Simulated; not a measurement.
# AcN (rocksalt structure), explained

The computed numbers are results of PBE, scalar-relativistic (no spin polarisation) in a plane-wave PAW code at 600 eV, Γ-centred 10×10×10 mesh, 0.05 eV Gaussian smearing. The datasets are the program's generated set soft_2.

The structure was built from a prototype; whether the compound forms in it isn't claimed.

The relaxed structure (symmetry read at 0.01 Å). The structure is cubic, space group Fm-3m (No. 225). The conventional cell has a = 5.540 Å, b = 5.540 Å, c = 5.540 Å, α = 90.00°, β = 90.00°, γ = 90.00°. Around Ac (site symmetry m-3m) lie 6 N at 2.77 Å. Around N (site symmetry m-3m) lie 6 Ac at 2.77 Å. (Shells end 15 % past the nearest neighbour.)

Results at this level of theory:

- Volume: 21.25 Å³/atom
- Band gap: zero (semimetal)
- Density of states at the Fermi level: about 0.06 states/(eV·atom) (so small a value isn't resolved on this mesh)
- Bader charges: Ac 1.84; N -1.84 e
- f electrons (orthogonalised atomic orbitals): Ac 0.51
- Formation energy from the elements (0 K, uncorrected): -1.03 eV/atom
- Bulk modulus (Birch–Murnaghan): 104 GPa
- Pressure derivative B0′: 4.1

Formal charges Ac³⁺, N³⁻ balance and leave closed shells on every ion, yet the run finds no gap: the anions' valence bands overlap the cations' empty bands. Semilocal functionals make gaps too small, by up to about 1 eV in such compounds, so the real crystal may have a narrow gap or be a semimetal.

Problem. How ionic is it?

Solution. Bader charges against formal ones: Ac +1.84 (+3), N −1.84 (−3). The cations give up 61 % of the formal charge; Bader charges stay under formal ones because the anions' density reaches into the cations' basins, the more so the higher the formal charge and the softer the anion.

Problem. How stiff is it, in energy terms?

Solution. B0·V0 = 103.6 GPa × 21.25 Å³ = 13.74 eV/atom sets the scale: near the minimum ΔE ≈ ½ B0 V0 x², with x = V/V0 − 1, and a pressure of 1.0 GPa squeezes the volume by about 1 %. At the ends of the curve: x = −5.5 % predicts 20.9 meV/atom and the run gives 23.0; x = +10.0 % predicts 68.4 meV/atom and the run gives 58.1. The curve is steeper than the parabola on the compressed side and flatter on the expanded side: the bulk modulus rises with pressure.

Spin–orbit coupling, which matters for such heavy elements, is left out. A displaced or strained copy of the relaxed cell lay 1.1 meV/atom lower, so the structure isn't a true minimum at this level.

Run times: 10 of the runs behind this (PBE single point; inputs of 2 atoms) took 2.3 to 14 s of wall time each (median 3.1 s), on 2 threads of Arm Neoverse V1. Launch command: `dft run input.yaml --threads 2 --pin off --max-ram 3072MiB --backend cpu --events-out ev --progress --plain --runs-dir out`. The hosts were shared, so the times are rough. The program was a development build.
